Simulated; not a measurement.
AlAu4 in space group P2_13 (No. 198; Al on 4a, Au on 4a, Au on 12b) at seven volumes, the unnamed program at the r²SCAN level (PAW), atoms relaxed at each in a fixed cubic cell. One row is withheld.

```
V (Å³/atom)  P (GPa)
-----------  -------
15.451         17.87
15.961         10.66
16.470          4.77
16.980          0.00
17.489         -3.80
17.998             ?
18.508         -8.80
```

Fit the shown pressures and predict the withheld one.

P = (3/2)B₀(x^(7/2) − x^(5/2))[1 + (3/4)(B′ − 4)(x − 1)] with x = (V₀/V)^(2/3). Least squares on the six rows gives V₀ = 16.983 Å³/atom, B₀ = 138 GPa, B′ = 6.77. At V = 17.998, x = 0.9620 and P = -6.57 GPa. The run itself gave -6.73 GPa.

The first step of the workflow began from a Materials Project structure, measured or hypothetical; the Crystallography Open Database files this formula in space group No. 198, but the cells were not matched. Its standing as an ambient phase is unchecked. Symmetry was held in the r²SCAN relaxation; its stability against distortions is not shown here. Scalar-relativistic: spin–orbit coupling is off unless named, which matters more the heavier the elements.

Potentials: the later of the program's two PAW sets.
